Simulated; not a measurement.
Hf2O3:
```
Hf2O3
1.0
    3.53122     0.00000     0.00000
    0.00000     3.53122     0.00000
    0.00000     0.00000     4.99688
Hf O
2 3
Direct
  0.50000   0.00000   0.74987
  0.00000   0.50000   0.25013
  0.00000   0.00000   0.00000
  0.50000   0.50000   0.00000
  0.00000   0.00000   0.50000
```

Relaxed with PBEsol. Special points in fractions of this cell's reciprocal vectors: Γ (0.000, 0.000, 0.000); X (0.000, 0.500, 0.000); M (0.500, 0.500, 0.000); Z (0.000, 0.000, 0.500); R (0.000, 0.500, 0.500); A (0.500, 0.500, 0.500).

### Question
List the band energies nearest the Fermi level at these points for PBEsol in a plane-wave PAW code.

### Answer
In eV from the Fermi level; about four levels below and three above (degenerate sets whole), none deeper than 8.9 eV; points with the same levels are listed once.

```csv
k,below,above
Γ,-4.17 -4.17 -3.45 -2.33,0.60 1.22 1.23
X,-5.98 -5.17 -4.07 -0.40,0.60 1.21 1.61
M,-4.76 -3.87 -3.87 -1.54,0.54 0.54 2.91 2.91
Z,-3.79 -3.79 -0.47 -0.22,1.90 2.04 2.07
R,-6.15 -5.47 -5.22 -4.98,0.03 1.52 1.60
A,-5.64 -3.95 -3.95 -1.59,0.99 0.99 2.48 2.48
```

Space group P-4m2. The start of the workflow was typed in or built on a structure type; neither database checked (COD, Materials Project) lists it. Its standing as an ambient phase is unchecked. The PBEsol relaxation kept the symmetry of its start; its stability against distortions is not shown here. No spin polarisation was allowed. Spin–orbit coupling is left out wherever it is not named.

Potentials: the earlier of the program's two PAW sets. The files were generated under PBE; for other functionals the program regenerates the frozen cores, and for LDA and PBEsol the local potential too.
